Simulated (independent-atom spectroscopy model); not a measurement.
**X-ray reflectivity of Nb₂O₅ / InP**

Simulated: specular X-ray reflectivity by Parratt recursion with Névot-Croce roughness and Henke factors; no beam divergence or background; θ is the grazing angle of incidence, not 2θ. Photon energy 8047.8 eV; layers from the top.

| layer | density (g/cm³) | thickness (nm) | roughness of its top (nm) |
| --- | --- | --- | --- |
| Nb₂O₅ | 4.14 | 16.2 | 0.13 |
| InP | 4.81 | substrate | 0.97 |

(θ (°), log₁₀ R): (0.100, -0.01), (0.150, -0.02), (0.200, -0.04), (0.250, -0.07), (0.300, -0.49), (0.350, -1.23), (0.400, -1.41), (0.450, -1.78), (0.500, -2.15), (0.550, -2.28), (0.600, -2.34), (0.650, -2.49), (0.700, -2.72), (0.750, -2.92), (0.800, -2.99), (0.850, -3.03), (0.900, -3.13), (0.950, -3.29), (1.000, -3.42), (1.050, -3.49), (1.100, -3.53), (1.150, -3.60), (1.200, -3.70), (1.250, -3.81), (1.300, -3.88), (1.350, -3.92), (1.400, -3.97), (1.450, -4.05), (1.500, -4.13), (1.550, -4.19), (1.600, -4.24), (1.650, -4.29), (1.700, -4.34), (1.750, -4.40), (1.800, -4.46), (1.850, -4.51), (1.900, -4.55), (1.950, -4.60), (2.000, -4.65), (2.050, -4.70), (2.100, -4.74), (2.150, -4.79), (2.200, -4.83), (2.250, -4.87), (2.300, -4.92), (2.350, -4.96), (2.400, -5.00), (2.450, -5.04), (2.500, -5.07), (2.550, -5.11)

The reflectivity stays below one half from 0.3° on. Away from its ends the grid shows no minima deeper than 0.02 in log₁₀ R, and log₁₀ R is -5.1 at 2.55°.
